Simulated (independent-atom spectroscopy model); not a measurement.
Model calculation of the angle-resolved photoelectron peak ratio of a uniform film on a substrate, with effective attenuation lengths from TPP-2M inelastic mean free paths (nominal band gaps) corrected for elastic scattering by the single-scattering albedo, Dirac-Hartree-Slater cross sections, magic-angle geometry in the dipole approximation. Angles are from the surface normal. Film InSb (5.77 g/cm³) on Al₂O₃ (3.95 g/cm³), photon energy 9251.7 eV, peaks Sb 2p3/2 (film) and Al 1s (substrate).

Attenuation lengths: 8.28 nm for the film peak in the film, 12.0 nm for the substrate peak in the film and 12.7 nm in the substrate.

Q: The model is R = R∞·[1 − exp(−d/(L_f cos θ))]/exp(−d/(L_s cos θ)), with L_f and L_s the lengths of the film and substrate peaks in the film, and R∞ = 1.986 the ratio of the two bulk signals. How thick is the film?

```csv
emission angle (°),film/substrate ratio
0,0.124
10,0.126
20,0.132
30,0.143
40,0.162
45,0.176
50,0.194
55,0.218
```

A: d = 0.51 nm. At normal emission 1 − exp(−d/L_f) = 0.0597 and exp(−d/L_s) = 0.958, which gives R ≈ 0.124.
